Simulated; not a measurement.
Polymorphs of Be, each relaxed with PBEsol in a plane-wave PAW code:

A: fcc (Cu type) (Fm-3m)
a = 3.1478 Å, b = 3.1478 Å, c = 3.1478 Å, α = 90.00°, β = 90.00°, γ = 90.00°

| atom | site | symmetry | x | y | z |
|---|---|---|---|---|---|
| Be | 4a | m-3m | 0.0000 | 0.0000 | 0.0000 |

B: bcc (W type) (Im-3m)
a = 2.4923 Å, b = 2.4923 Å, c = 2.4923 Å, α = 90.00°, β = 90.00°, γ = 90.00°

```
atom  site  symmetry       x       y       z
----  ----  --------  ------  ------  ------
Be      2a      m-3m  0.0000  0.0000  0.0000
```

C: diamond (Fd-3m)
a = b = c = 4.8755 Å, α = β = γ = 90.00°

```json
[
 {"atom": "Be", "site": "8b", "symmetry": "-43m", "x": "0.5000", "y": "0.5000", "z": "0.5000"}
]
```

Q: Order them by energy per atom at 0 K (lowest first) at the level PBEsol.

A: A (+0 meV/atom), B (+21 meV/atom), C (+1613 meV/atom)

Typed or built starts, not in the databases checked: A; C. Not the usual ambient phase: A; B; C. Unstable at this level: C. All cells were relaxed under the symmetry of their starts (and spin orders); stability against distortions was not tested throughout.

Energies hold the estimated change up to a 700 eV cutoff; steps of a few meV lie near the error of the meshes.

Potentials: the earlier of the program's two PAW sets. The files were generated under PBE; for other functionals the program regenerates the frozen cores, and for LDA and PBEsol the local potential too.
